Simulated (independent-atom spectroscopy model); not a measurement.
# X-ray reflectivity of ZnSe / SiC

Calculated: specular X-ray reflectivity by Parratt recursion with Névot-Croce roughness and Henke factors; no beam divergence or background; θ is the grazing angle of incidence, not 2θ. Photon energy 8047.8 eV; layers from the top.

| layer | density (g/cm³) | thickness (nm) | roughness of its top (nm) |
| --- | --- | --- | --- |
| ZnSe | 5.17 | 7.78 | 0.82 |
| SiC | 3.21 | substrate | 0.29 |

(θ (°), log₁₀ R): (0.100, -0.01), (0.150, -0.02), (0.200, -0.02), (0.250, -0.05), (0.300, -0.50), (0.350, -0.83), (0.400, -1.15), (0.450, -1.49), (0.500, -1.86), (0.550, -2.27), (0.600, -2.70), (0.650, -3.01), (0.700, -3.08), (0.750, -3.03), (0.800, -3.02), (0.850, -3.07), (0.900, -3.17), (0.950, -3.34), (1.000, -3.56), (1.050, -3.87), (1.100, -4.29), (1.150, -4.85), (1.200, -5.11), (1.250, -4.80), (1.300, -4.57), (1.350, -4.48), (1.400, -4.48), (1.450, -4.55), (1.500, -4.69), (1.550, -4.90), (1.600, -5.20), (1.650, -5.64), (1.700, -6.26), (1.750, -6.37), (1.800, -5.96), (1.850, -5.72), (1.900, -5.61), (1.950, -5.59), (2.000, -5.64), (2.050, -5.74), (2.100, -5.88), (2.150, -6.04), (2.200, -6.21), (2.250, -6.34), (2.300, -6.40), (2.350, -6.40), (2.400, -6.39), (2.450, -6.39), (2.500, -6.41), (2.550, -6.45)

The reflectivity stays below one half from 0.3° on. Away from its ends the grid shows 3 minima deeper than 0.02 in log₁₀ R, and log₁₀ R is -6.4 at 2.55°.
